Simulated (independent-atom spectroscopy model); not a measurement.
# Ion backscattering of V₃Mo

Material: V₃Mo, density 7.469 g/cm³ (from a DFT-relaxed cell). Simulated ion backscattering from a thin film (Rutherford cross sections with L'Ecuyer screening, mean atomic weights, no energy loss or resonances); ideal resolution, and atoms about as light as the ion give no peak.

Input settings:

```yaml
task: "rbs"
elements: ["V", "Mo"]
counts: [3, 1]
density: 7.469   # g/cm^3
ion: "He"
ion_energy: 1.0   # MeV
scattering_angle: 170   # deg
```

Conditions: 1 MeV ⁴He ions, scattering angle 170°.

```csv
energy (keV),assignment,relative intensity,kinematic factor,cross section (b/sr)
732,V,89.9,0.7316,2.73
847,Mo,100.0,0.8473,9.11
```

Q: How do the shares of the listed intensity compare with the atomic fractions?

A: Mo: 52.7 % of the intensity, 25.0 % of the atoms; V: 47.3 % of the intensity, 75.0 % of the atoms. The Rutherford cross section grows roughly as Z².
